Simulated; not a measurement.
Rb2PtF6:
```xyz
9
Lattice="5.7860 0.0000 0.0000 -2.8930 5.0108 0.0000 0.0000 0.0000 4.5838" Properties=species:S:1:pos:R:3 pbc="T T T"
Rb     0.0000     3.3405     3.2661
Rb     2.8930     1.6703     1.3177
Pt     0.0000     0.0000     0.0000
F      4.3761     0.8140     3.5470
F     -1.4831     4.1968     1.0368
F      2.8930     3.3828     3.5470
F      0.0000     1.6280     1.0368
F      1.4099     0.8140     3.5470
F      1.4831     4.1968     1.0368
```

Cartesian axes are those of the cell as given.

Task: Give the high-frequency dielectric tensor and the Born effective charge tensors of the independent atoms from DFPT, plane-wave PAW LDA.

Result: 
ε∞:
```
2.66  0.00  0.00
0.00  2.66  0.00
0.00  0.00  2.53
```
Z* of atom 1 (Rb), rows: field, columns: displacement, in e:
```
1.38  0.00  0.00
0.00  1.38  0.00
0.00  0.00  1.30
```
Z* of atom 3 (Pt), rows: field, columns: displacement, in e:
```
2.83  0.00  0.00
0.00  2.83  0.00
0.00  0.00  2.40
```
Z* of atom 4 (F), rows: field, columns: displacement, in e:
```
-1.12   0.32  -0.44
 0.32  -0.75   0.26
-0.43   0.25  -0.83
```

Space group P-3m1. The first step of the workflow began from a Materials Project structure, measured or hypothetical; the Crystallography Open Database copy checked does not list it. Its standing as an ambient phase is unchecked. The LDA relaxation kept the symmetry of its start; phonons on a q-mesh show no instability. No spin polarisation was allowed. Scalar-relativistic: spin–orbit coupling is off unless named, which matters more the heavier the elements.

Potentials: the later of the program's two PAW sets.
